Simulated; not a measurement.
**Is this WF4 stable against decomposition?**

Method: DFT PBE, scalar-relativistic, plane waves, PAW. All cells share a 420 eV cutoff and Γ-centred k meshes spaced about 0.3 Å⁻¹ or finer (0.25 for metals, 2π included). No spin polarisation.

Formation energies are uncorrected and refer to the elements' standard structures at the same level (F₂ as a molecule).

All energies are static (0 K, no zero-point motion). Weakly bound directions are ill-defined at this level, which has no dispersion term (WF4 P-1, WF6 Pnma). These runs have no spin–orbit coupling, which can matter for W.

The competitors are the elements and 3 reference phases of this chemical system (from databases or known types: WF2, WF4, WF6), relaxed at the same level; other known phases may be missing.

The candidate was reached from: a relaxed cell, shaken at random and relaxed again.

```
W F
1.0
     5.57827    0.00000    0.00000
     1.88649    5.24968    0.00000
     0.03272    0.03293    5.72315
W F
2 8
Direct
  0.49664 0.00338 0.21207
  0.50336 0.99662 0.78793
  0.24536 0.25414 0.97623
  0.29446 0.20531 0.52797
  0.75464 0.74586 0.02377
  0.70554 0.79468 0.47203
  0.22484 0.87824 0.24935
  0.37875 0.72444 0.75538
  0.62125 0.27556 0.24462
  0.77516 0.12176 0.75065
```

The lowest competing mixture at this composition:

```csv
phase,space group,source,share of atoms,ΔE_f (eV/atom)
W,-,element,0.0667,0.000
WF6,Pnma (No. 62),Materials Project,0.9333,-2.724
```

**Question.** What are the hull's energy here, the candidate's formation energy and its margin?

**Answer.** The hull lies at -2.542 eV/atom, the weighted sum of the last column. The candidate has -2.342 eV/atom, which is 200 meV/atom above it (0.20 eV/atom from unrounded values). The candidate matches no cell in the subsets of the Crystallography Open Database and the Materials Project at hand. It is metastable at best. Phonons aren't part of this comparison.
